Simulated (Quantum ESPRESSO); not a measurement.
## Quadrupole interaction in LiTaF6

```yaml
crystal:
  lattice:
    - [2.58467, 1.49226, 4.52600]
    - [-2.58467, 1.49226, 4.52600]
    - [0.00000, -2.98452, 4.52600]
  atoms:
    - { symbol: Li, position: [0.50000, 0.50000, 0.50000] }
    - { symbol: Ta, position: [0.00000, 0.00000, 0.00000] }
    - { symbol: F, position: [0.64967, 0.24539, 0.86097] }
    - { symbol: F, position: [0.35033, 0.75461, 0.13903] }
    - { symbol: F, position: [0.86097, 0.64967, 0.24539] }
    - { symbol: F, position: [0.13903, 0.35033, 0.75461] }
    - { symbol: F, position: [0.24539, 0.86097, 0.64967] }
    - { symbol: F, position: [0.75461, 0.13903, 0.35033] }
```
The cell comes from the Materials Project (a computed structure). It is LiTaF6 in R-3; whether this form has been observed was not checked. Stability against distortions was not tested. The run has no spin polarisation.

Computed: field gradients by a PBE PAW density (pw.x of a modified build of Quantum ESPRESSO, JTH datasets) with the all-electron reconstruction of Petrilli and co-workers, 22.5 Ha, k-mesh 5×5×5 through Γ.

```
site                        site symmetry  Vzz (a.u.)   η_Q       ∣C_Q∣ (MHz)
--------------------------  -------------  ----------  ----  ----------------
Li (atom 1)                            -3  under 0.02     –  under 0.19 (⁷Li)
Ta (atom 2)                            -3      -0.057  0.00      42.4 (¹⁸¹Ta)
F (atoms 3, 4, 5, 6, 7, 8)              1       0.514  0.09                 –
```

Quadrupole moments taken as inputs (sizes, barn, from the tables of PySCF and pymatgen): ⁷Li 0.0401, ¹⁸¹Ta 3.17.

Convention: |Vzz| is the largest principal value, η_Q = (Vxx − Vyy)/Vzz, |C_Q| = |eQVzz/h|. Cores are frozen. Against all-electron runs on small test molecules, this scheme's |Vzz| missed by −6 to +4 % (−29 % in KF) on F. Ta had no test against all-electron runs. Spin–orbit coupling is left out, a limit on Ta.
